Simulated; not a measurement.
HfS$_{2}$:
```
HfS2
1.0
    3.64790     0.00000     0.00000
   -1.82395     3.15918     0.00000
    0.00000     0.00000     6.13252
Hf S
1 2
Direct
  0.00000   0.00000   0.00000
  0.66667   0.33333   0.76637
  0.33333   0.66667   0.23363
```

Relaxed with r²SCAN. Special points in fractions of this cell's reciprocal vectors: Γ (0.000, 0.000, 0.000); M (0.500, 0.000, 0.000); K (0.333, 0.333, 0.000); A (0.000, 0.000, 0.500); L (0.500, 0.000, 0.500); H (0.333, 0.333, 0.500).

Problem. List the band energies nearest the valence-band maximum at these points for r²SCAN in a plane-wave PAW code.

Solution. In eV from the valence-band maximum; about four levels below and three above (degenerate sets whole), none deeper than 8.9 eV; points with the same levels are listed once.

```csv
k,below,above
Γ,-2.82 -2.82 -0.08 -0.03 -0.03,2.38 2.38 3.12
M,-2.51 -2.36 -1.72 -1.26,1.69 4.45 4.50
K,-3.48 -3.48 -2.03 -2.03 -1.67,3.02 4.13 4.13
A,-2.80 -2.80 -1.54 -0.10 -0.10,2.35 2.35 3.41
L,-2.60 -2.28 -1.10 -0.93,1.55 4.44 4.54
H,-3.62 -3.62 -2.03 -1.79 -1.79,3.18 3.87 3.87
```

Space group P-3m1 (CdI2 type). The cell was relaxed with r²SCAN under the symmetry of its start. No spin polarisation was allowed. A crystal of weakly bound layers computed without a dispersion correction: the cell and the soft elastic constants depend strongly on that. Spin–orbit coupling is left out wherever it is not named.

Potentials: the earlier of the program's two PAW sets.
